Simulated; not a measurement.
CuI:
```
CuI
1.0
    4.16147     0.00000     0.00000
   -2.08073     3.60394     0.00000
    0.00000     0.00000     9.51325
Cu I
3 3
Direct
  0.49986   0.00000   0.33333
  0.00000   0.49986   0.66667
  0.50014   0.50014   0.00000
  0.49997   0.00000   0.83333
  0.00000   0.49997   0.16667
  0.50003   0.50003   0.50000
```

This is the PBEsol-relaxed structure.

Question: All from DFT-PBEsol with PAW potentials, unless another level is named. Give the Born charges (a third of the trace).

Answer: Cu +1.10, I -1.10 e.

Question: Next, the electronic dielectric constant ε∞ (DFPT)?

Answer: 8.09 (xx = yy), 9.44 (zz).

Space group P6_422 to within tiny displacements (strictly P3_121). The start of the workflow was typed in or built on a structure type; neither database checked (COD, Materials Project) lists it. It is not the phase usual at ambient conditions (space group No. 216). The PBEsol relaxation kept the symmetry of its start; its stability against distortions is not shown here. The workflow began spin-polarised and lost its moments. Spin–orbit coupling is left out wherever it is not named.

Potentials: the earlier of the program's two PAW sets. The files were generated under PBE; for other functionals the program regenerates the frozen cores, and for LDA and PBEsol the local potential too.
